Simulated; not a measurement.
GaSe (beta-GaS type, space group P6_3/mmc)

```yaml
crystal:
  lattice:
    - [3.75358, 0.00000, 0.00000]
    - [-1.87679, 3.25069, 0.00000]
    - [0.00000, 0.00000, 16.11790]
  atoms:
    - { symbol: Ga, position: [0.33333, 0.66667, 0.17457] }
    - { symbol: Ga, position: [0.66667, 0.33333, 0.67457] }
    - { symbol: Ga, position: [0.66667, 0.33333, 0.82543] }
    - { symbol: Ga, position: [0.33333, 0.66667, 0.32543] }
    - { symbol: Se, position: [0.33333, 0.66667, 0.60270] }
    - { symbol: Se, position: [0.66667, 0.33333, 0.10270] }
    - { symbol: Se, position: [0.66667, 0.33333, 0.39730] }
    - { symbol: Se, position: [0.33333, 0.66667, 0.89730] }
```

The slice is a (0001) plane (indices of the conventional cell) through the point (0.667, 0.333, 0.825) (fractional), spanned by u = [110] and v = [1 -1 0] in vectors of this cell: u (3.75 Å) and v (6.50 Å, at 90° to u). It covers one period; positions are fractions (u, v).

The numbers are results of r2SCAN+rVV10 (plane waves to 500 eV, PAW, scalar-relativistic), not measurements. k mesh 10×10×2. Inside the PAW spheres the values are not all-electron values, and peaks at nuclei hang on which shells count as valence. GaSe was relaxed with its symmetry unable to fall.

Sketch the electrostatic potential energy of an electron, from the cell's mean on this plane as a map.


```
|xxxxxxxxxx  ++##@@@@@@##++  xxxxxxxx|
|xxxxxxxxxx::**%%@@@@@@%%**::xxxxxxxx|
|xxxxxxxx  ==##%%@@@@@@%%##==  xxxxxx|
|xxxxxx  --**%%@@@@@@@@@@%%**--  xxxx|
|    ..==**##%%@@@@@@@@@@%%##**==..  |
|====++**##%%@@@@@@@@@@@@@@%%##**++==|
|****##%%%%@@@@@@@@@@@@@@@@@@%%%%##**|
|****##%%%%@@@@@@@@%%@@@@@@@@%%%%##**|
|++++**##%%%%%%%%######%%%%%%%%##**++|
|====++######**++======++**######++==|
|====++******==..      ..==******++==|
|==++****++--  xxxxxxxxxx  --++****++|
|********==  xxxxxxxxxxxxxx  ==******|
|######++::xxxxxxxxxxxxxxxxxx::++####|
|%%%%##++  xxxxxxxxxxxxxxxxxx  ++##%%|
|@@%%##++  xxxxxxxxxxxxxxxxxx  ++##%%|
|@@@@##++  xxxxxxxxxxxxxxxxxx  ++##@@|
|@@@@%%**::xxxxxxxxxxxxxxxxxx::**%%@@|
|@@@@%%##==  xxxxxxxxxxxxxx  ==##%%@@|
|@@@@@@%%**--  xxxxxxxxxx  --**%%@@@@|
|@@@@@@%%##**==..      ..==**##%%@@@@|
|@@@@@@@@%%##**++======++**##%%@@@@@@|
|@@@@@@@@@@%%%%##******##%%%%@@@@@@@@|
|%%@@@@@@@@%%%%##******##%%%%@@@@@@@@|
|####%%%%%%%%##**++++++**##%%%%%%%%##|
|====++**######++======++######**++==|
|    ..==******++======++******==..  |
|xxxxxx  --++****++==++****++--  xxxx|
|xxxxxxxx  ==**************==  xxxxxx|
|xxxxxxxxxx::++##########++::xxxxxxxx|
|xxxxxxxxxx  ++##%%%%%%##++  xxxxxxxx|
|xxxxxxxxxx  ++##%%@@%%##++  xxxxxxxx|
```
Scale: ten equal steps from -4.00 (start of ' ') to 4.65 (end of '@'), in the order ' .:-=+*#%@'. Values: electrostatic potential energy of an electron, from the cell's mean, in eV. The map has 18 points along u (two characters each, u = 0 at the left) and 32 along v (v = 0 in the bottom row). Points within 1 Å of a nucleus are blanked (x), as the pseudised field means little there. Values under -4 eV are set to -4. The zero, the cell's mean, hangs on the PAW cores.
